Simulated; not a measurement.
Harmonic vibrational thermodynamics of Si in space group P6_3/mmc (No. 194; Si on 4f) at fixed volume, plane-wave PAW PBEsol. The rows extrapolate the 0 K crystal and know nothing of melting or changes of phase.

```json
[
 {"T (K)": "50", "F_vib (meV/atom)": "60.3", "S (J/K per mol of atoms)": "1.0", "C_V (J/K per mol of atoms)": "2.8"},
 {"T (K)": "100", "F_vib (meV/atom)": "___", "S (J/K per mol of atoms)": "___", "C_V (J/K per mol of atoms)": "7.9"},
 {"T (K)": "200", "F_vib (meV/atom)": "50.0", "S (J/K per mol of atoms)": "12.7", "C_V (J/K per mol of atoms)": "15.9"},
 {"T (K)": "300", "F_vib (meV/atom)": "32.9", "S (J/K per mol of atoms)": "20.0", "C_V (J/K per mol of atoms)": "20.0"},
 {"T (K)": "400", "F_vib (meV/atom)": "___", "S (J/K per mol of atoms)": "26.1", "C_V (J/K per mol of atoms)": "___"},
 {"T (K)": "600", "F_vib (meV/atom)": "-55.3", "S (J/K per mol of atoms)": "35.3", "C_V (J/K per mol of atoms)": "23.5"},
 {"T (K)": "800", "F_vib (meV/atom)": "-135.9", "S (J/K per mol of atoms)": "42.2", "C_V (J/K per mol of atoms)": "24.1"},
 {"T (K)": "1000", "F_vib (meV/atom)": "-229.1", "S (J/K per mol of atoms)": "___", "C_V (J/K per mol of atoms)": "___"}
]
```

Question: Some entries are withheld; supply them.

Answer: 
- 100, F_vib (meV/atom): 58.9
- 100, S (J/K per mol of atoms): 4.5
- 1000, C_V (J/K per mol of atoms): 24.4
- 1000, S (J/K per mol of atoms): 47.6
- 400, F_vib (meV/atom): 8.9
- 400, C_V (J/K per mol of atoms): 21.9

The first step of the workflow began from a Materials Project structure, measured or hypothetical; the Crystallography Open Database copy checked does not list it. It is not the phase usual at ambient conditions (space group No. 227). Symmetry was held in the PBEsol relaxation; whether a distortion lowers the energy is not shown.

Potentials: the earlier of the program's two PAW sets. The files were generated under PBE; for other functionals the program regenerates the frozen cores, and for LDA and PBEsol the local potential too.
